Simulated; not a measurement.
OsC (zinc blende, space group No. 216), PBEsol (plane waves, PAW), all energies at zero smearing, with the estimated change up to a 700 eV cutoff added, with one set of potentials and settings (totals compare only within such a set). Cell of 2 atoms (1 Os, 1 C): -11497.552 eV.

```tsv
element	reference phase	E (eV/atom)
Os	P6_3/mmc, 2 atoms in the cell	-11252.3295
C	P6_3/mmc, 4 atoms in the cell	-246.6953
```

Formation energy per atom, worked out: (-11497.552 − 1×(-11252.3295) − 1×(-246.6953))/2 = 0.737 eV/atom (71 kJ per mol of atoms), at 0 K, without zero-point energy or fitted corrections.

Space group F-43m (zinc blende). The start of the workflow was typed in or built on a structure type; neither database checked (COD, Materials Project) lists it. Whether it is the stable phase at ambient conditions was not checked. Symmetry was held in the PBEsol relaxation. At this level the phase is mechanically unstable. The run is not spin-polarised. Its formation energy is positive at this level, so the cell may be metastable or incomplete. The references are the lowest solids computed at this level, not always the standard phases. Spin–orbit coupling is left out wherever it is not named.

Potentials: the earlier of the program's two PAW sets. The files were generated under PBE; for other functionals the program regenerates the frozen cores, and for LDA and PBEsol the local potential too.
